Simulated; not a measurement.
W:
```yaml
crystal:
  lattice:
    - [3.09129, 0.00000, 0.00000]
    - [-1.54564, 2.67713, 0.00000]
    - [0.00000, 0.00000, 30.00000]
  atoms:
    - { symbol: W, position: [0.33333, 0.66667, 0.47169] }
    - { symbol: W, position: [0.66667, 0.33333, 0.52831] }
```
The layer is periodic in x and y and isolated along z.

Relaxed with PBE. Special points in fractions of this cell's reciprocal vectors: Γ (0.000, 0.000, 0.000); M (0.500, 0.000, 0.000); K (0.333, 0.333, 0.000).

**Question.** List the band energies nearest the Fermi level at these points for the unnamed program at the PBE with spin–orbit coupling level (PAW).

**Answer.** In eV from the Fermi level; about four levels below and three above (degenerate sets whole), none deeper than 8.9 eV; points with the same levels are listed once.

```tsv
k	below	above
Γ	-1.58 -1.58 -1.22 -1.22	0.18 0.18 2.71 2.71
M	-0.47 -0.47 -0.08 -0.08	1.58 1.58 2.92 2.92
K	-1.16 -1.16 -0.98 -0.98	0.00 0.00 2.93 2.93
```

Space group P-3m1 (buckled honeycomb). The layer was typed in or built on a layer type; whether it exists free-standing was not checked. Symmetry was held in the PBE relaxation; its stability against distortions is not shown here. The workflow began spin-polarised and lost its moments.

Potentials: the later of the program's two PAW sets.
